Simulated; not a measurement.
A run. Input:

Input:
```yaml
crystal:
  lattice:
    - [2.684725, 0.0, 0.0]
    - [0.0, 2.684725, 0.0]
    - [0.0, 0.0, 3.518907]
  atoms:
    - { symbol: Ga, position: [0.5, 0.5, 0.5] }
    - { symbol: Ir, position: [0.0, 0.0, 0.0] }
kpoints:
  mp_grid: { grid: [12, 12, 9] }
basis: { xc_grid: 2 }
hamiltonian:
  xc: pbe
  pseudopotentials: { paw: { folder: ./paw }, kind: paw }
scf:
  occupations: { method: gaussian, width: 0.1 }
relax:
  f_tol: 0.02
  max_steps: 150
  cell: {}
output: { eigenvalues: true }
```

Output (shortened):

```
Pseudopotential: Ga, paw, valence charge 13
Pseudopotential: Ir, paw, valence charge 17
Functional definition: PBE
Crystal: 2 atoms, lattice volume = 25.363 Å³
Basis set: ecut = 420 eV, 511 PW (Γ), exchange–correlation on 36×36×48 points (8 copies of the dense FFT grid, shifted against one another)
Bands: 19, of which v1, the nominal top of the filled ones, is band 15 counted from 1 (14 counted from 0)
Symmetry: 16 space group operations
Space group: P4/mmm (ITA 123), of the structure as read, at distance tolerance 2.9e-5 Å
k-points: 140 of 1296
SCF 1 converged in 7 iterations: F = -15720.052770 eV  dr2 = 1.13e-8
relax step   1: F+E_penalty+E_count = -15720.05277006 eV  Δ(F+E_penalty+E_count) = +0.000e0 eV  max|allowed force component| = 0.0 eV/Å  Δτ_max = 0.0000 Å  P = +38.479 GPa  Ω = 25.363 Å³  (7 SCF iters, dr2 threshold 1.00e-7 eV, accepted)
Crystal: 2 atoms, lattice volume = 28.284 Å³
Basis set: ecut = 420 eV, 543 PW (Γ), exchange–correlation on 36×36×48 points (8 copies of the dense FFT grid, shifted against one another)
SCF 2 converged in 6 iterations: F = -15720.474064 eV  dr2 = 1.28e-8
relax step   2: F+E_penalty+E_count = -15720.47406448 eV  Δ(F+E_penalty+E_count) = -4.213e-1 eV  max|allowed force component| = 0.0 eV/Å  Δτ_max = 0.0000 Å  P = +4.233 GPa  Ω = 28.284 Å³  energy of the carried Pulay correction = -1.807e-3 eV  (6 SCF iters, …
Crystal: 2 atoms, lattice volume = 28.638 Å³
Basis set: ecut = 420 eV, 559 PW (Γ), exchange–correlation on 36×36×48 points (8 copies of the dense FFT grid, shifted against one another)
SCF 3 converged in 6 iterations: F = -15720.527276 eV  dr2 = 9.41e-9
relax step   3: F+E_penalty+E_count = -15720.52727583 eV  Δ(F+E_penalty+E_count) = -5.321e-2 eV  max|allowed force component| = 0.0 eV/Å  Δτ_max = 0.0000 Å  P = +0.740 GPa  Ω = 28.638 Å³  energy of the carried Pulay correction = -2.055e-3 eV  (6 SCF iters, …
Crystal: 2 atoms, lattice volume = 28.612 Å³
SCF 4 converged in 6 iterations: F = -15720.569470 eV  dr2 = 9.99e-9
relax step   4: F+E_penalty+E_count = -15720.56946958 eV  Δ(F+E_penalty+E_count) = -4.219e-2 eV  max|allowed force component| = 0.0 eV/Å  Δτ_max = 0.0000 Å  P = -0.043 GPa  Ω = 28.612 Å³  energy of the carried Pulay correction = -2.135e-3 eV  (6 SCF iters, …
Crystal: 2 atoms, lattice volume = 28.477 Å³
Basis set: ecut = 420 eV, 551 PW (Γ), exchange–correlation on 36×36×48 points (8 copies of the dense FFT grid, shifted against one another)
SCF 5 converged in 6 iterations: F = -15720.579770 eV  dr2 = 2.40e-9
relax step   5: F+E_penalty+E_count = -15720.57976977 eV  Δ(F+E_penalty+E_count) = -1.030e-2 eV  max|allowed force component| = 0.0 eV/Å  Δτ_max = 0.0000 Å  P = +0.459 GPa  Ω = 28.477 Å³  energy of the carried Pulay correction = -2.117e-3 eV  (6 SCF iters, …
Crystal: 2 atoms, lattice volume = 28.540 Å³
Basis set: ecut = 420 eV, 563 PW (Γ), exchange–correlation on 36×36×48 points (8 copies of the dense FFT grid, shifted against one another)
SCF 6 converged in 6 iterations: F = -15720.579909 eV  dr2 = 4.10e-10
relax step   6: F+E_penalty+E_count = -15720.57990933 eV  Δ(F+E_penalty+E_count) = -1.396e-4 eV  max|allowed force component| = 0.0 eV/Å  Δτ_max = 0.0000 Å  P = -0.046 GPa  Ω = 28.540 Å³  energy of the carried Pulay correction = -2.157e-3 eV  (6 SCF iters, …
Crystal: 2 atoms, lattice volume = 28.534 Å³
SCF 7 converged in 6 iterations: F = -15720.579914 eV  dr2 = 6.84e-14
relax step   7: F+E_penalty+E_count = -15720.57991352 eV  Δ(F+E_penalty+E_count) = -4.184e-6 eV  max|allowed force component| = 0.0 eV/Å  Δτ_max = 0.0000 Å  P = +0.004 GPa  Ω = 28.534 Å³  energy of the carried Pulay correction = -2.154e-3 eV  (6 SCF iters, …
Crystal: 2 atoms, lattice volume = 28.534 Å³
Basis set: ecut = 420 eV, 563 PW (Γ), exchange–correlation on 48×48×48 points (8 copies of the dense FFT grid, shifted against one another)
SCF 8 converged in 7 iterations: F = -15720.583778 eV  dr2 = 2.83e-12
relax step   8: F+E_penalty+E_count = -15720.58377764 eV  Δ(F+E_penalty+E_count) = -3.864e-3 eV  max|allowed force component| = 0.0 eV/Å  Δτ_max = 0.0000 Å  P = +0.256 GPa  Ω = 28.534 Å³  stress off target by 3.92e-1 GPa  SCF on the basis re-selected at this …
Crystal: 2 atoms, lattice volume = 28.563 Å³
SCF 9 converged in 6 iterations: F = -15720.584012 eV  dr2 = 1.94e-11
relax step   9: F+E_penalty+E_count = -15720.58401188 eV  Δ(F+E_penalty+E_count) = -2.342e-4 eV  max|allowed force component| = 0.0 eV/Å  Δτ_max = 0.0000 Å  P = +0.049 GPa  Ω = 28.563 Å³  energy of the carried Pulay correction = -1.689e-5 eV  (6 SCF iters, …
Crystal: 2 atoms, lattice volume = 28.569 Å³
SCF 10 converged in 6 iterations: F = -15720.584019 eV  dr2 = 9.86e-13
relax step  10: F+E_penalty+E_count = -15720.58401898 eV  Δ(F+E_penalty+E_count) = -7.105e-6 eV  max|allowed force component| = 0.0 eV/Å  Δτ_max = 0.0000 Å  P = +0.000 GPa  Ω = 28.569 Å³  energy of the carried Pulay correction = -2.081e-5 eV  (6 SCF iters, …
Crystal: 2 atoms, lattice volume = 28.569 Å³
SCF 11 converged in 8 iterations: F = -15720.584043 eV  dr2 = 1.20e-17
relax step  11: F+E_penalty+E_count = -15720.58404280 eV  Δ(F+E_penalty+E_count) = -2.382e-5 eV  max|allowed force component| = 0.0 eV/Å  Δτ_max = 0.0000 Å  P =  0.000 GPa  Ω = 28.569 Å³  stress off target by 2.77e-3 GPa  SCF on the basis re-selected at this …
SCF converged after 8 iterations
Stability not checked: this state was not tested for a lower state beside it, because too few of the mixer's solves of this state at the end of the SCF gave a …
Free energy (F): -15720.584043 eV
Harris-Foulkes:  -15720.584043 eV  (|F-HF|=3.64e-12)
Internal energy: -15720.579553 eV  (E = F + TS)
E sigma→0 (E₀):  -15720.581798 eV
Entropy (-TS):   -0.004490 eV (-2.245 meV/atom)
Fermi energy:    19.607967 eV
--- Per-component energies (eV) ---
  E_band       = -93.678509
  E_kinetic    = 656.160534
  E_local      = -2210.787752  (includes V_loc(G=0)·N_el)
  E_nonlocal   = 98.852415
  E_hartree    = 1184.726547
  E_xc         = -294.334761
  E_vxc        = -313.829344  (∫ρ·V_xc dr)
  E_paw        = -11260.121659  (= ΣΔE_a)
  E_vpaw       = -693.527627  (= ΣTr[D̂ρ^β])
  E_aug_tail   = 0.000173  (compensation charges beyond the density's cutoff)
  E_ewald      = -3895.075048
  E_smearing   = -0.004490  (= −TS)
  E_closure    = 0.000000  (closes the sum)
  Σ components = -15720.584043   (vs F -15720.584043, Δ=0.00e0)
--- Forces (eV/Å), atoms counted from 1 ---
  atom   1  Ga     0.00000000     0.00000000     0.00000000
  atom   2  Ir     0.00000000     0.00000000     0.00000000
  max |Σ_I F_I| component: 0.0 eV/Å
--- Stress (GPa, compression-positive) ---
        0.001303       0.000000       0.000000
        0.000000       0.001303       0.000000
        0.000000       0.000000      -0.002769
  P = ⅓ Tr σ = -0.0001 GPa (-0.001 kbar)
--- Band table (eV; the first three rows and the last of 140) ---
  k-point 0: bands = ["-72.6534", "-29.4754", "-29.4631", "-29.4631", "4.2278", "4.2664", "4.4698", "4.4698", "4.4869", "7.2928", "14.8272", "14.9319", "18.3215", "18.3215", "18.5801", "22.5655", "24.0496", "24.0496", "28.3903"]
  k-point 1: bands = ["-72.6531", "-29.4855", "-29.4624", "-29.4624", "4.2333", "4.2870", "4.4670", "4.4670", "4.4892", "7.5170", "14.8542", "14.9197", "18.0369", "18.0369", "18.5830", "21.5441", "24.5803", "24.5803", "29.5062"]
  k-point 2: bands = ["-72.6524", "-29.5110", "-29.4605", "-29.4605", "4.2472", "4.3388", "4.4600", "4.4600", "4.4951", "8.1755", "14.6610", "14.9246", "17.4472", "17.4472", "18.5905", "20.0472", "25.9086", "25.9086", "30.1571"]
  k-point 139: bands = ["-72.6408", "-29.5880", "-29.5880", "-29.5279", "4.3159", "4.3468", "4.3468", "4.5998", "4.6231", "13.3083", "13.5188", "13.5188", "18.1958", "19.2736", "19.8973", "22.9706", "22.9706", "23.1626", "26.2445"]
--- Relaxed structure (9 steps of the walk, 9 accepted, 2 SCFs on fresh bases) ---
  F+E_penalty+E_count = -15720.58404280 eV   max|allowed force component| = 0.0 eV/Å   (the final SCF, on the basis selected at the relaxed cell)
  cell:  # Å, volume = 28.5693 Å³
    - [3.005499526148803, 0.0, 0.0]
    - [0.0, 3.005499526148803, 0.0]
    - [0.0, 0.0, 3.162756209589287]
  atoms:
    - { symbol: Ga, position: [0.5, 0.5, 0.5] }
    - { symbol: Ir, position: [0.0, 0.0, 0.0] }
```

Cost: around 50 core-seconds (rough) on shared cores.

The cell is a constructed one: a structure type filled with these elements; the Crystallography Open Database files this formula in space group No. 221, but the cells were not matched. Whether it is the stable phase at ambient conditions was not checked. The cell lies within 0.15 Å of space group Pm-3m (CsCl type), but a and c still differ (3.005 and 3.163 Å) where the stress has all but vanished, so the tetragonal distortion is a stationary point of this calculation and not a remainder of an unfinished relaxation. It may still owe something to the k-mesh: 12×12×9 points sample the nearly equal axes unequally, which by itself breaks cubic symmetry, and this run does not test an even mesh. Symmetry was held in the PBE relaxation; whether a distortion lowers the energy is not shown. The run is not spin-polarised. Spin–orbit coupling is left out wherever it is not named.

Potentials: the earlier of the program's two PAW sets.

The program is a plane-wave DFT code.
